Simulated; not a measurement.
**Question.** Write an input for a single-point calculation of PaCl2 with PBE (scalar-relativistic), a cutoff of 420 eV (density cutoff 4 times that), a Γ-centred 10×10×10 mesh and Gaussian smearing of 0.05 eV, without spin polarisation. Forces, stress and eigenvalues are wanted. The structure:
```
Pa Cl
1.0
     0.0000000000    3.3672707218    3.3672707218
     3.3672707218    0.0000000000    3.3672707218
     3.3672707218    3.3672707218    0.0000000000
Pa Cl
1 2
Direct
  0.0000000000 0.0000000000 0.0000000000
  0.2500000000 0.2500000000 0.2500000000
  0.7500000000 0.7500000000 0.7500000000
```

**Answer.** 
```yaml
crystal:
  lattice:
    - [0.0, 3.3672707218, 3.3672707218]
    - [3.3672707218, 0.0, 3.3672707218]
    - [3.3672707218, 3.3672707218, 0.0]
  atoms:
    - { symbol: Pa, position: [0.0, 0.0, 0.0] }
    - { symbol: Cl, position: [0.25, 0.25, 0.25] }
    - { symbol: Cl, position: [0.75, 0.75, 0.75] }
basis:
  ecutwfc: 420
  ecutrho_ratio: 4
kpoints:
  mp_grid: { grid: [10, 10, 10] }
hamiltonian:
  xc: pbe
scf:
  occupations: { method: gaussian, width: 0.05 }
output:
  forces: true
  stress: true
  eigenvalues: true
```

Run as written, it has 27 valence electrons, 1459 plane waves at Γ, 48 symmetry operations and 47 irreducible k-points; it took 8 SCF iterations in all. 

This is a trial structure made by placing the elements on a prototype's sites, so it needn't be the stable form.

Cost: the PBE single point behind this (3 atoms in its input) took 4.3 s (wall time) on 2 threads (processor not recorded). The program was a development build.
